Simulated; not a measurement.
RaF2 (fluorite structure)

**The experiment.** The Crystallography Open Database holds a cell as deposited of cubic RaF2 (space group Fm-3m), temperature not stated (1963): a = 6.368 Å, 21.52 Å³/atom.

Method: PBE, scalar-relativistic; no spin polarisation; PAW, 600 eV, 10×10×10 k-mesh, Gaussian smearing of 0.05 eV; PAW files: the program's generated set soft_2.

```xyz
3
Lattice="0.0000 3.2211 3.2211 3.2211 0.0000 3.2211 3.2211 3.2211 0.0000" Properties=species:S:1:pos:R:3 pbc="T T T"
Ra    0.0000    0.0000    0.0000
F     1.6105    1.6105    1.6105
F     4.8316    4.8316    4.8316
```

The start was a prototype's sites filled with these elements; the Crystallography Open Database holds the compound in this structure.

The cell above was scaled in volume, its shape and atoms being fixed by the lattice's symmetry. Energies are counted from the cell above.

The cell is relaxed to zero pressure at this level.

| V (Å³/atom) | ΔE (meV/atom) | P (GPa) | gap on the mesh (eV) |
| --- | --- | --- | --- |
| 21.05 | 11.6 | 3.2 | 6.15 |
| 21.39 | 6.0 | 2.2 | 6.10 |
| 21.83 | 1.5 | 1.1 | 6.02 |
| 22.28 | 0.0 | 0.0 | 5.95 |
| 22.73 | 1.3 | -0.9 | 5.88 |
| 23.17 | ? | ? | ? |
| 23.84 | 14.6 | -2.8 | 5.70 |
| 24.51 | 28.3 | -3.7 | 5.59 |

(1) Fill in the withheld row.

(2) What do the points give for the equilibrium volume, the bulk modulus and its pressure derivative (third-order Birch–Murnaghan)?

Answers:

(1) ΔE (meV/atom): 5.0, P (GPa): -1.7, gap on the mesh (eV): 5.81.

(2) V0 = 22.29 Å³/atom, B0 = 49 GPa, B0′ = 4.8.

B0·V0 = 49.2 GPa × 22.29 Å³ = 6.84 eV/atom sets the scale: near the minimum ΔE ≈ ½ B0 V0 x², with x = V/V0 − 1, and a pressure of 0.5 GPa squeezes the volume by about 1 %. At the ends of the curve: x = −5.5 % predicts 10.4 meV/atom and the run gives 11.6; x = +10.0 % predicts 34.0 meV/atom and the run gives 28.3. The lopsidedness is anharmonic: atoms resist being pushed together more than being pulled apart.

**Comparison.** The computed cell (6.442 Å, 22.28 Å³/atom) differs from the database's by +3.5 % in volume, about +1.2 % in length. PBE usually overestimates volumes by a few per cent. The static lattice also lacks zero-point motion and thermal expansion, roughly 1.1 to 2.8 % in volume at 300 K (room temperature assumed) by Grüneisen's rule, γ·3k_BT/(B0·V0) with γ of 1 to 2.5, so its own overestimate is larger than the figure. Spin–orbit coupling, left out, also moves the volume of such heavy elements' compounds.

Kohn–Sham gaps of semilocal functionals lie under measured ones, often by a third or more. Scalar-relativistic only: spin–orbit splittings of the heavy atoms' levels are missing.

Time and hardware: 8 of the runs behind this (PBE single point; inputs of 3 atoms) took 8 to 36 s of wall time each (median 9.2 s), on 2 threads (processor not recorded). Launch command: `dft run input.yaml --threads 2 --pin off --max-ram 2662MiB --backend cpu --events-out ev --progress --plain --runs-dir out`. The program was a development build.
